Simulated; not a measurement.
Values for one crystal, relaxed and computed with plane-wave PAW r²SCAN; other levels are named.

Volume per atom: 14.12 Å³
Electronic character: metallic (no gap)
Pressure derivative B′: 4.7
Bulk modulus (Birch–Murnaghan fit): 144 GPa
Density of states at the Fermi level: 0.27 states/eV per atom (mean over ±0.08 eV)
Formation energy from the elements (no fitted shifts): -0.012 eV/atom

**Question.** Which of these materials gives this?
A. CeGe2Ru2, I4/mmm (Ce on 2a, Ge on 4e, Ru on 4d)
B. GePd, Pnma (Ge on 4c, Pd on 4c)
C. CoGe2, Cmce (Co on 8d, Ge on 8f, Ge on 8e)
D. CaSi, Cmcm (Ca on 4c, Si on 4c)

**Answer.** C, CoGe2, Cmce (Co on 8d, Ge on 8f, Ge on 8e)

The workflow started from a Materials Project entry (that database holds measured and hypothetical structures alike); the Crystallography Open Database copy checked does not list it. Its standing as an ambient phase is unchecked. Symmetry was held in the r²SCAN relaxation; its stability against distortions is not shown here. The run is not spin-polarised. The references are the lowest solids computed at this level, not always the standard phases. Spin–orbit coupling is left out wherever it is not named.

Potentials: the later of the program's two PAW sets.
